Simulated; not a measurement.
Data:

AlSiCN:
```
AlSiCN
1.0
    3.11006     0.00000     0.00000
   -1.55503     2.69339     0.00000
    0.00000     0.00000    20.06080
Al N Si C
4 4 4 4
Direct
  0.33333   0.66667   0.00207
  0.66667   0.33333   0.12446
  0.33333   0.66667   0.24664
  0.66667   0.33333   0.36894
  0.33333   0.66667   0.10012
  0.66667   0.33333   0.22231
  0.33333   0.66667   0.34459
  0.66667   0.33333   0.46854
  0.33333   0.66667   0.49906
  0.66667   0.33333   0.62421
  0.33333   0.66667   0.75020
  0.66667   0.33333   0.87670
  0.33333   0.66667   0.59047
  0.66667   0.33333   0.71667
  0.33333   0.66667   0.84268
  0.66667   0.33333   0.96765
```

This is the PBEsol-relaxed structure.

### Question
All from DFT-PBEsol with PAW potentials, unless another level is named. Estimate the electronic character.

### Answer
metallic (no gap).

### Question
What about the density of states at the Fermi level?

### Answer
0.09 states/eV per atom (mean over ±0.08 eV).

### Question
And the formation energy from the elements (no fitted shifts)?

### Answer
-0.67 eV/atom.

Space group P3m1. The start of the workflow was typed in or built on a structure type; the Crystallography Open Database copy checked does not list it. Whether it is the stable phase at ambient conditions was not checked. Symmetry was held in the PBEsol relaxation; of distortions, only those at the zone centre were tested. The references are the lowest solids computed at this level, not always the standard phases (solids in place of the gases).

Potentials: the earlier of the program's two PAW sets. The files were generated under PBE; for other functionals the program regenerates the frozen cores, and for LDA and PBEsol the local potential too.
